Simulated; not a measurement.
Suppose Cd2O3 takes space group P4/mmm (No. 123), with Cd on 2f; O on 2g and 1c.

Theory: DFT PBE, scalar-relativistic, plane waves, PAW. Cutoff 420 eV, Γ-centred mesh, Gaussian smearing, no spin polarisation.

Formation energies are uncorrected and refer to the elements' standard structures at the same level (O₂ as a molecule).

**Question.** Predict the relaxed structure.

**Answer.**

Space group P4/mmm (No. 123). a = 4.365 Å, b = 4.365 Å, c = 4.008 Å, α = 90.00°, β = 90.00°, γ = 90.00°
```json
{"atom": "Cd", "site": "2f", "symmetry": "mmm.", "x": "0.0000", "y": "0.5000", "z": "0.0000"}
{"atom": "O", "site": "2g", "symmetry": "4mm", "x": "0.0000", "y": "0.0000", "z": "0.6845"}
{"atom": "O", "site": "1c", "symmetry": "4/mmm", "x": "0.5000", "y": "0.5000", "z": "0.0000"}
```

Around Cd lie 2 O at 2.18 Å and 4 O at 2.52 Å; O on a site of symmetry 4mm is surrounded by 1 O at 1.48 Å, 4 Cd at 2.52 Å and 1 O at 2.53 Å; around O on a site of symmetry 4/mmm lie 4 Cd at 2.18 Å. Another local minimum with the same sites may exist.

**Question.** Where does its energy lie, and is it a metal?

**Answer.** The formation energy is −0.53 eV/atom and the gap on the 8×8×10 mesh of the 5-atom cell is 0 eV (the bands meet within 0.015 eV). A negative formation energy is needed for stability but isn't enough: competing phases decide.

The last run used Gaussian smearing of 0.10 eV. The zero gap may come from the functional, which often closes small gaps, or the cell may be a true semimetal. A structure relaxed within its symmetry needn't be a true minimum.

Wall time of the runs with 5 atoms in the input, where recorded: PBE single point (3 runs), 4.8 to 34 s each; PBE cell relaxation (2 runs), 60 s to 2.4 min each. They ran on one thread of Intel Xeon at 2.5 GHz (Skylake/Cascade Lake). Launch command: `dft run input.yaml --threads 1 --pin off --max-ram 2560MiB --backend cpu --events-out ev --progress --plain --runs-dir out`. Each time covers all that its run computed. The hosts were shared, and the program was a development build.
